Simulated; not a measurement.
A starting guess for SiO2:

```
CELL_PARAMETERS angstrom
      4.91636     0.00000     0.00000
     -2.45818     4.25769     0.00000
      0.00000     0.00000     5.40840
ATOMIC_POSITIONS crystal
  Si 0.46973 0.00000 0.66667
  Si 0.00000 0.46973 0.33333
  Si 0.53027 0.53027 0.00000
  O  0.41354 0.26758 0.78558
  O  0.73242 0.14596 0.45225
  O  0.85404 0.58646 0.11891
  O  0.26758 0.41354 0.21442
  O  0.14596 0.73242 0.54775
  O  0.58646 0.85404 0.88109
```

Question: What pressure and largest force component does plane-wave PAW PBEsol find here?

Answer: 4.0 GPa and 0.24 eV/Å.

Question: Cell and atoms are relaxed under the start's symmetry. What changes?

Answer: The volume grows by 1.9 % and the energy changes by -3 meV/atom; space group P3_221. Structure at the end of this first relaxation, on a 6×6×5 k-mesh:
```
CELL_PARAMETERS angstrom
      4.94772     0.00000     0.00000
     -2.47386     4.28485     0.00000
      0.00000     0.00000     5.44065
ATOMIC_POSITIONS crystal
  Si 0.47031 0.00000 0.66667
  Si 0.00000 0.47031 0.33333
  Si 0.52969 0.52969 0.00000
  O  0.41252 0.26700 0.78548
  O  0.73300 0.14551 0.45214
  O  0.85449 0.58748 0.11881
  O  0.26700 0.41252 0.21452
  O  0.14551 0.73300 0.54786
  O  0.58748 0.85449 0.88119
```

The cell was relaxed with PBEsol under the symmetry of its start.

Potentials: the later of the program's two PAW sets.
